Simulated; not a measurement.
RaAg, relaxed from a CuAu-type start to space group Pm-3m (read at 0.02 Å)

Level of theory: DFT, r²SCAN, scalar-relativistic, no spin polarisation; plane waves to 600 eV with PAW datasets, 8×8×8 k-mesh, Gaussian smearing of 0.05 eV; PAW files: the program's generated set soft_2.

```
Ra Ag
1.0
     4.21604    0.00000    0.00000
     0.00000    4.21604    0.00000
     0.00000    0.00000    4.22414
Ra Ag
1 1
Direct
  0.00000 0.00000 0.00000
  0.50000 0.50000 0.50000
```

The structure was built from a prototype; whether the compound forms in it isn't claimed.

The cell is relaxed to zero pressure at this level.

The cell has space group Pm-3m (read at 0.01 Å). In it the stress is 0.02, 0.02, -0.04, 0.00, 0.00, 0.00 GPa and the largest force component 0.000 eV/Å. Each change below starts from this cell, without further relaxation. Stress is in GPa, positive in compression, in the order xx, yy, zz, yz, xz, xy; energies are counted from the cell above and are free energies with the smearing's entropy, which match forces and stress in a metal.

Question: What happens when atom 2 (Ag) is moved by 0.20 Å along z?

Answer: The energy changes by 26.5 meV per cell, and the force on it along the shift is -0.266 eV/Å (−F/u = 1.33 eV/Å²). Stress: 0.24, 0.24, 0.06, 0.00, 0.00, 0.00.
| atom | Fx (eV/Å) | Fy | Fz |
| --- | --- | --- | --- |
| Ra1 | 0.000 | 0.000 | 0.266 |
| Ag2 | 0.000 | 0.000 | -0.266 |
In a harmonic crystal the energy would rise by −½F·u = ½ × 1.33 × 0.20² eV = 26.6 meV, which matches.

Question: What stress follows from an engineering strain of 2 % in xx, atoms carried along?

Answer: -0.87, -0.21, -0.28, 0.00, 0.00, 0.00 GPa; the energy changes by 4.0 meV per cell.
The change of the stress over the strain gives a clamped-atom stiffness of about 45 GPa for this component, a secant value that lies under the elastic constant in tension and over it in compression, by several per cent for each per cent of strain.
In a harmonic crystal the energy would rise by V(½Cε² − σ₀ε), with σ₀ the stress of the unstrained cell, = 4.0 meV, which matches.

Question: All atoms and the cell are disturbed at random:
```
CELL_PARAMETERS angstrom
4.25922 0.02615 -0.00618
0.02615 4.19636 -0.04804
-0.00619 -0.04813 4.17866
ATOMIC_POSITIONS crystal
Ra 0.98524 0.94158 0.99664
Ag 0.51476 0.55842 0.50336
```
Give the energy change, the stress and the forces.

Answer: 178.4 meV per cell; stress 1.19, 0.74, 1.72, 0.29, 0.12, 0.46 GPa.
```tsv
atom	Fx (eV/Å)	Fy	Fz
Ra1	0.208	0.671	0.107
Ag2	-0.208	-0.671	-0.107
```

For elements this heavy, spin–orbit coupling would shift levels and gaps; it isn't included here.

Run times: 4 timed runs behind this (r2SCAN single point; inputs of 2 atoms) took 27 to 89 s of wall time each, on 2 threads (processor not recorded). The program was a development build.
